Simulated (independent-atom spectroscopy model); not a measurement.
**X-ray reflectivity of CaF₂ / Si**

Simulated: specular X-ray reflectivity by Parratt recursion with Névot-Croce roughness and Henke factors; no beam divergence or background; θ is the grazing angle of incidence, not 2θ. Photon energy 10000 eV; layers from the top.

| layer | density (g/cm³) | thickness (nm) | roughness of its top (nm) |
| --- | --- | --- | --- |
| CaF₂ | 2.8 | 15.6 | 0.76 |
| Si | 2.33 | substrate | 0.89 |

(θ (°), log₁₀ R): (0.100, -0.01), (0.150, -0.03), (0.200, -0.45), (0.250, -1.24), (0.300, -1.96), (0.350, -2.13), (0.400, -2.33), (0.450, -2.73), (0.500, -3.10), (0.550, -3.17), (0.600, -3.27), (0.650, -3.55), (0.700, -3.88), (0.750, -4.00), (0.800, -4.04), (0.850, -4.23), (0.900, -4.53), (0.950, -4.73), (1.000, -4.77), (1.050, -4.89), (1.100, -5.13), (1.150, -5.39), (1.200, -5.50), (1.250, -5.58), (1.300, -5.76), (1.350, -6.02), (1.400, -6.21), (1.450, -6.30), (1.500, -6.44), (1.550, -6.67), (1.600, -6.91), (1.650, -7.06), (1.700, -7.18), (1.750, -7.38), (1.800, -7.62), (1.850, -7.83), (1.900, -7.97), (1.950, -8.14), (2.000, -8.37), (2.050, -8.61), (2.100, -8.80), (2.150, -8.97)

The reflectivity stays below one half from 0.2° on. Away from its ends the grid shows no minima deeper than 0.02 in log₁₀ R, and log₁₀ R is -9.0 at 2.15°.
